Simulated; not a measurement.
SiO2 in space group P6_322 (No. 182; Si on 4f, O on 6g, O on 2c) under volume change, plane-wave PAW r²SCAN, shape and atoms relaxed at each volume.

```tsv
V (Å³/atom)	E − E(relaxed) (meV/atom)	P (GPa)	gap on the k-mesh (eV)
14.265	16.0	4.05	6.29
14.735	6.6	2.40	6.26
15.206	1.6	1.08	6.22
15.676	0.0	0.00	6.18
16.146	1.4	-0.99	6.15
16.617	5.3	-1.76	6.10
17.087	11.7	-2.66	6.03
```

Problem. What does a third-order Birch–Murnaghan fit give for V₀, B₀ and B′?

Solution. V₀ = 15.67 Å³/atom, B₀ = 35.4 GPa, B′ = 4.0.

Problem. How does the gap respond to pressure on average over this range? Fit a straight line to the gap against ln V at all seven volumes, and convert with B₀.

Solution. dE_g/d ln V ≈ -1.4 eV, so dE_g/dP = −(dE_g/d ln V)/B₀ ≈ 40 meV/GPa (for the gap sampled on this mesh).

The first step of the workflow began from a Materials Project structure, measured or hypothetical; the Crystallography Open Database copy checked does not list it. It is not the phase usual at ambient conditions (quartz, space group No. 152 or 154). The r²SCAN relaxation kept the symmetry of its start; its stability against distortions is not shown here.

Potentials: the later of the program's two PAW sets.
